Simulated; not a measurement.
Input:

MoSe₂:
Space group P6₃/mmc (No. 194); a = b = 3.2482 Å, c = 12.7419 Å, α = β = 90.00°, γ = 120.00°

```tsv
atom	site	symmetry	x	y	z
Mo	2c	-6m2	0.3333	0.6667	0.2500
Se	4f	3m.	0.6667	0.3333	0.1199
```

This is the LDA-relaxed structure.

Q: All from LDA (plane waves, PAW), unless another level is named. Give the electronic dielectric constant ε∞ (DFPT).

A: 16.8 (xx = yy), 8.80 (zz).

Q: What about the Born charges (a third of the trace)?

A: Mo -1.63, Se +0.82 e.

Q: Predict the static dielectric constant ε0 (ions relaxed, cell fixed).

A: 17.3 (xx = yy), 8.95 (zz).

Space group P6_3/mmc. The LDA relaxation kept the symmetry of its start; phonons on a q-mesh show no instability. The run is not spin-polarised. A crystal of weakly bound layers computed without a dispersion correction: the cell and the soft elastic constants depend strongly on that. Scalar-relativistic: spin–orbit coupling is off unless named, which matters more the heavier the elements.

Potentials: the earlier of the program's two PAW sets. The files were generated under PBE; for other functionals the program regenerates the frozen cores, and for LDA and PBEsol the local potential too.
